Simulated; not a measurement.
ZnSnO$_{3}$ in space group R3c (No. 161; Zn on 6a, Sn on 6a, O on 18b) at seven volumes, PBEsol in a plane-wave PAW code, shape and atoms relaxed at each. One row is withheld.

| V (Å³/atom) | P (GPa) | gap on the k-mesh (eV) |
|---|---|---|
| 10.253 | 20.79 | 1.80 |
| 10.591 | 12.78 | 1.62 |
| 10.930 | ? | ? |
| 11.268 | 0.00 | 1.25 |
| 11.606 | -5.01 | 1.06 |
| 11.944 | -9.28 | 0.88 |
| 12.282 | -12.82 | 0.71 |

Problem. Fit the shown pressures and predict the withheld one.

Solution. P = (3/2)B₀(x^(7/2) − x^(5/2))[1 + (3/4)(B′ − 4)(x − 1)] with x = (V₀/V)^(2/3). Least squares on the six rows gives V₀ = 11.268 Å³/atom, B₀ = 180 GPa, B′ = 4.33. At V = 10.930, x = 1.0205 and P = 5.86 GPa. The run itself gave 5.89 GPa.

Problem. Do the same for the gap.

Solution. A parabola in y = ln(V/V₀) gives E_g = 1.25 + (-6.1)y + (-2)y² eV; at y = -0.0305 that is 1.43 eV. The run gave 1.43 eV.

Symmetry was held in the PBEsol relaxation. Scalar-relativistic: spin–orbit coupling is off unless named, which matters more the heavier the elements.

Potentials: the later of the program's two PAW sets.
